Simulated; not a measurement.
OsO2:
```xyz
6
Lattice="4.4669 0.0000 0.0000 0.0000 4.4669 0.0000 0.0000 0.0000 3.1927" Properties=species:S:1:pos:R:3 pbc="T T T"
Os     0.0000     0.0000     0.0000
Os     2.2335     2.2335     1.5964
O      1.3760     1.3760     0.0000
O      3.0909     3.0909     0.0000
O      0.8575     3.6095     1.5964
O      3.6095     0.8575     1.5964
```

Relaxed with r²SCAN. Special points in fractions of this cell's reciprocal vectors: Γ (0.000, 0.000, 0.000); X (0.000, 0.500, 0.000); M (0.500, 0.500, 0.000); Z (0.000, 0.000, 0.500); R (0.000, 0.500, 0.500); A (0.500, 0.500, 0.500).

Question: List the band energies nearest the Fermi level at these points for DFT-r²SCAN with PAW potentials.

Answer: In eV from the Fermi level; about four levels below and three above (degenerate sets whole), none deeper than 8.9 eV; points with the same levels are listed once.

```tsv
k	below	above
Γ	-1.26 -1.26 -1.21 -1.19	2.34 2.49 5.01
X	-0.71 -0.71 -0.25 -0.25	0.64 0.64 5.11 5.11
M	-1.44 -1.44 -1.20 -1.20	0.99 0.99 4.15 4.15
Z	-4.16 -4.16 -0.83 -0.83	0.23 0.23 1.07 1.07
R	-1.71 -1.71 -0.67 -0.67	1.44 1.44 2.93 2.93
A	-0.72 -0.72 -0.44 -0.44	0.42 0.42 3.75 3.75
```

Space group P4_2/mnm (rutile). The first step of the workflow began from a Materials Project structure, measured or hypothetical; the Crystallography Open Database files this formula in space group No. 136, but the cells were not matched. Whether it is the stable phase at ambient conditions was not checked. The cell was relaxed with r²SCAN under the symmetry of its start; whether a distortion lowers the energy is not shown. The run is not spin-polarised. Spin–orbit coupling is left out wherever it is not named.

Potentials: the later of the program's two PAW sets.
